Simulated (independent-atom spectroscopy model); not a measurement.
Calculated for a thin film: kinematic factor at the mean atomic weight, Rutherford cross section in the laboratory frame with L'Ecuyer screening, area = atoms × cross section. Energy loss, isotope splitting and nuclear resonances are left out, resolution is ideal, and atoms about as light as the ion give no peak. Conditions: 0.1 MeV ¹H ions, scattering angle 165°.

Question: Which composition gives this spectrum?

```
energy (keV)  relative intensity
        88.0                17.1
        93.5               100.0
        95.6                31.6
```

In this model the signal per atom, relative to the largest, is 0.155 for the peak at 88.0, 0.528 for the peak at 93.5, 1.00 for the peak at 95.6.

A. YNi₄P₂
B. YNi₂P₂
C. Y₂Ni₁₂P₇
D. YNiP

Answer: C. Assignments: 88.0 P, 93.5 Ni, 95.6 Y. Intensity over signal per atom gives P 17.1/0.155 ≈ 110, Ni 100.0/0.528 ≈ 190, Y 31.6/1.00 ≈ 32, in the ratio 7 : 12 : 2.
